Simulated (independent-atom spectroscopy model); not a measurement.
Model calculation of the refractive index n = 1 − δ + i β from Henke atomic scattering factors, independent atoms; the tables cover 30 eV to 30 keV.

The intended calculation: TiSiOs, density 10.333 g/cm³, photon energy 1740 eV.

Question: This was typed. What does the program do?

```yaml
formula: TiSiOs
density: -10.333   # g/cm3
photon_energy: 1740   # eV
```

Answer: It refuses the input: density must be positive. The density has a minus sign. The sound input gives δ = 4.083e-04 and β = 7.455e-05.
